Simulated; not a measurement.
hypothetical WSe2 (fluorite type, space group Fm-3m)

```xyz
3
Lattice="0.0000 3.1329 3.1329 3.1329 0.0000 3.1329 3.1329 3.1329 0.0000" Properties=species:S:1:pos:R:3 pbc="T T T"
W      0.0000     0.0000     0.0000
Se     1.5665     1.5665     1.5665
Se     4.6994     4.6994     4.6994
```

In each cell atom 1 (W, nearest neighbour Se at 2.713 Å; its periodic images, 4.4 Å or more away, move with it) moves by s·(1.000, 0.000, 0.000) (along Cartesian x), the rest being held.

Calculation: PBE (plane waves to 420 eV, PAW, scalar-relativistic). k mesh 10×10×10 (Γ-centred), Fermi-Dirac smearing 0.05 eV. Energies are smeared free energies. The cell is ferromagnetic at s = 0 and 0.216 Å but has lost its moment at 0.324 and 0.432 Å, so the frames belong to two magnetic states, and nothing is fitted. With partly filled bands, energies and forces of such displacements shift with the k mesh and the smearing. Relaxed WSe2 ends ferromagnetic. Spin-orbit coupling is left out, though W is heavy. WSe2 was placed on the fluorite prototype; in this space group it isn't among the measured cells at hand, so it is a hypothetical phase, unless it forms under other conditions; the measured ambient cells at hand have space group No. 194. WSe2 was relaxed with its symmetry unable to fall. Antiferromagnetic orders were not tried. ΔE is measured from the undisplaced structure.

Successive frames, forces in eV/Å:

```json
[
 {"frame": "s = 0.432 Å", "ΔE (eV/cell)": "0.618", "F on W1": "(-2.811, 0.000, 0.000)", "F on Se2": "(1.406, 0.000, 0.000)", "F on Se3": "(1.406, 0.000, 0.000)"},
 {"frame": "s = 0.324 Å", "ΔE (eV/cell)": "0.380", "F on W1": "(-1.635, 0.000, 0.000)", "F on Se2": "(0.818, 0.000, 0.000)", "F on Se3": "(0.818, 0.000, 0.000)"},
 {"frame": "s = 0.216 Å", "ΔE (eV/cell)": "0.184", "F on W1": "(-1.648, 0.000, 0.000)", "F on Se2": "(0.824, 0.000, 0.000)", "F on Se3": "(0.824, 0.000, 0.000)"}
]
```

### Question
What are the energy and the forces in the next frame, s = 0.108 Å?

### Answer
ΔE (eV/cell) = 0.046.

```
atom      Fx     Fy     Fz
----  ------  -----  -----
W1    -0.849  0.000  0.000
Se2    0.425  0.000  0.000
Se3    0.425  0.000  0.000
```

(For displaced atoms, the force is minus the slope of the energy, and its curvature is a force constant, which sets phonon frequencies.)
